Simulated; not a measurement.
Sc₂H₂NO₂:
```
CELL_PARAMETERS angstrom
      3.22113     0.00000     0.00000
     -1.61057     2.78958     0.00000
      0.00000     0.00000    40.00000
ATOMIC_POSITIONS crystal
  H  0.33333 0.66667 0.41424
  O  0.33333 0.66667 0.43850
  Sc 0.66667 0.33333 0.46925
  N  0.00000 0.00000 0.50000
  Sc 0.33333 0.66667 0.53075
  O  0.66667 0.33333 0.56150
  H  0.66667 0.33333 0.58576
```
Free-standing layer in the xy plane with vacuum along z and no interaction between images.

Relaxed with PBE.

Problem. Decompose the optical modes at Γ and say which are infrared and Raman allowed.

Solution. Point group -3m: 3A1g + 3A2u + 3Eg + 3Eu. Infrared: A2u, Eu. Raman: A1g, Eg.

Problem. Assign frequencies (DFPT, PBE (plane waves, PAW)).

Solution. Eg 165, A1g 271, Eu 297, Eg 301, Eu 440, Eg 441, A2u 448, A1g 470, Eu 485, A2u 520, A2u 3638, A1g 3638 cm⁻¹.

Space group P-3m1 (M2XT2 MXene (fcc sites)-type). The layer was typed in or built on a layer type; whether it exists free-standing was not checked. The PBE relaxation kept the symmetry of its start; whether a distortion lowers the energy is not shown. The workflow began spin-polarised and lost its moments. As this level gives no gap, phonon frequencies hold no LO–TO term and depend on the k-mesh and smearing (Fermi–Dirac, 0.1 eV here).

Potentials: the later of the program's two PAW sets.
